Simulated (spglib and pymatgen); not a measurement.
## HfBrN structure problem

This cell was written in a non-standard basis with a shifted origin.

```xyz
6
Lattice="0.0000 4.1040 0.0000 -3.5582 -4.1040 8.9052 3.5582 -4.1040 0.0000" Properties=species:S:1:pos:R:3 pbc="T T T"
Br     2.2264    -1.1266     1.5120
Br     0.4473    -7.2827     7.3697
Hf     0.4473    -1.1266     3.5851
Hf    -1.3318    -3.1787     5.2965
N      0.4473    -3.1787     4.1376
N     -1.3318    -1.1266     4.7441
```

Question: Determine the space group and list the independent atoms.

Answer: Orthorhombic, point group mmm, Pearson symbol oP6; the primitive cell holds 6 atoms. Sites, in one of the equivalent choices of origin:

Space group Pmmn, origin choice 1 (No. 59); a = 3.558 Å, b = 4.104 Å, c = 8.905 Å, α = β = γ = 90.00°

| atom | site | symmetry | x | y | z |
|---|---|---|---|---|---|
| Hf | 2b | mm2 | 0.5000 | 0.0000 | 0.0961 |
| Br | 2a | mm2 | 0.0000 | 0.0000 | 0.3289 |
| N | 2a | mm2 | 0.0000 | 0.0000 | 0.9659 |

Coordinates from mp-568346 of the Materials Project (computed, not measured). By spglib and pymatgen, symprec 0.01 Å.
